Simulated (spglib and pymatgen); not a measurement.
**TaN in P-6m2**

Space group P-6m2 (No. 187); a = b = 2.940 Å, c = 2.890 Å, α = β = 90.00°, γ = 120.00°

```tsv
atom	site	symmetry	x	y	z
Ta	1b	-6m2	0.0000	0.0000	0.5000
N	1e	-6m2	0.6667	0.3333	0.0000
```

The cell is strained by +3 % along [111]; perpendicular directions and fractional coordinates are kept.

### Question
Give the symmetry of the changed crystal and its independent sites.

### Answer
Monoclinic, point group 2 (order 2, from 12), Pearson symbol mS4. Sites in one of the equivalent settings:

Space group C2 (No. 5); a = 2.9851 Å, b = 5.0921 Å, c = 2.9331 Å, α = γ = 90.00°, β = 91.69°

| atom | site | symmetry | x | y | z |
|---|---|---|---|---|---|
| Ta | 2b | 2 | 0.5000 | 0.5000 | 0.5000 |
| N | 2a | 2 | 0.0000 | 0.6667 | 0.0000 |

Structure: Materials Project mp-1459, relaxed with DFT. Worked out with spglib and pymatgen to 0.01 Å.
